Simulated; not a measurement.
Formation energies at 0 K from plane-wave PAW r²SCAN, against the elements in the same set-up, with no fitted corrections:

```tsv
phase	ΔH_f (eV/atom)
SiW, CsCl type	0.211
Si2W, MoSi2 or CaC2 type	-0.311
SiW3, Fm-3m (Si on 4a, W on 4b, W on 8c)	0.194
```

Task: Which mixture of these phases and the elements is lowest at the composition of SiW3, and how far above it does SiW3, Fm-3m (Si on 4a, W on 4b, W on 8c) lie?

Result: The lowest competing mixture is 0.63 W + 0.38 Si2W (fractions of atoms) at -0.117 eV/atom, so it lies 311 meV/atom above it and would decompose. The known compound W5Si3 is not among these phases. It could change the lowest mixture and raise the distance to it, but could not make SiW3 stable.

Constructed cells (a structure type filled with these elements, in neither database checked): SiW3, Fm-3m (Si on 4a, W on 4b, W on 8c); SiW, CsCl type. All cells were relaxed under the symmetry of their starts (and spin orders); stability against distortions was not tested throughout. Named crystals with no word on spin ran without spin polarisation. Spin–orbit coupling is left out wherever it is not named.

Potentials: the earlier of the program's two PAW sets. The files were generated under PBE; for other functionals the program regenerates the frozen cores, and for LDA and PBEsol the local potential too.

Formation energies count from the lowest solids of the elements computed at the same level, not from gases.
